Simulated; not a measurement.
# LiLa4AlO8: a ladder of calculations

Cell of run 1: a Materials Project structure (computed, not necessarily an observed phase).

Space group Cmmm (No. 65); a = 5.3825, b = 12.6960, c = 5.3949 Å.

| site | Wyckoff | site symmetry | x | y | z |
| --- | --- | --- | --- | --- | --- |
| Li | 2a | mmm | 0.0000 | 0.0000 | 0.0000 |
| La2 | 4i | m2m | 0.5000 | 0.1371 | 0.0000 |
| La3 | 4j | m2m | 0.5000 | 0.6361 | 0.5000 |
| Al | 2c | mmm | 0.5000 | 0.0000 | 0.5000 |
| O7 | 4i | m2m | 0.5000 | 0.3196 | 0.0000 |
| O8 | 4j | m2m | 0.5000 | 0.8296 | 0.5000 |
| O11 | 8o | .m. | 0.2574 | 0.0000 | 0.2608 |

One atom of each set is listed; the run and its k-mesh use a cell of 14 atoms with edges of 6.89, 6.89, 5.39 Å.

All runs are DFT with the program (plane waves and PAW, scalar-relativistic unless spin–orbit coupling is named, Γ-centred meshes, Fermi–Dirac smearing where given) in this cell.

Run 1: PBE, atoms as given; 420 eV, 4×4×4 k-points, smearing 0.02 eV.
Run 2: r2SCAN, atoms as given; 500 eV, 4×4×4 k-points, smearing 0.02 eV.
Run 3: PBE with spin–orbit coupling, atoms as given; 420 eV, 4×4×4 k-points, smearing 0.02 eV.

| run | La2 V_zz (η) | La3 V_zz (η) | Al V_zz (η) | O7 V_zz (η) | O11 V_zz (η) |
| --- | --- | --- | --- | --- | --- |
| 1 | -16.92 (0.03) | -11.88 (0.02) | 5.21 (0.02) | -3.60 (0.19) | 1.38 (0.25) |
| 2 | -17.17 (0.03) | -12.19 (0.02) | 5.23 (0.02) | -3.69 (0.20) | 1.47 (0.18) |
| 3 | ? | ? | ? | ? | ? |

V_zz in 10²¹ V/m²; 5 of the 7 sets of like atoms are followed.

Question: Estimate the row of run 3.

Answer: La2: -17.00 (0.03); La3: -11.91 (0.02); Al: 5.21 (0.02); O7: -3.60 (0.19); O11: 1.38 (0.24). It lies nearest to run 1, from whose tensors on these sites it differs by 0.08 at most (largest principal value of the difference, on La2). Taken one at a time, the functional (r2SCAN with its higher cutoff) moves the tensors on these sites by up to 0.31 (largest principal value of the change, on La3), spin–orbit coupling by 0.08 (La2).

With these PAW files V_zz is typically within 2 to 3 % of all-electron values, but misses above 10 % occur on Al.

Run times: 3 timed runs behind this (inputs of 14 atoms) took 32 s to 3.5 min of wall time each, on one thread of Intel Xeon Platinum 8259CL (Skylake/Cascade Lake). Launch command: `dft run input.yaml --threads 1 --pin off --max-ram 2560MiB --backend cpu --events-out ev --progress --plain --runs-dir out`. The hosts were shared, and the program was a development build.
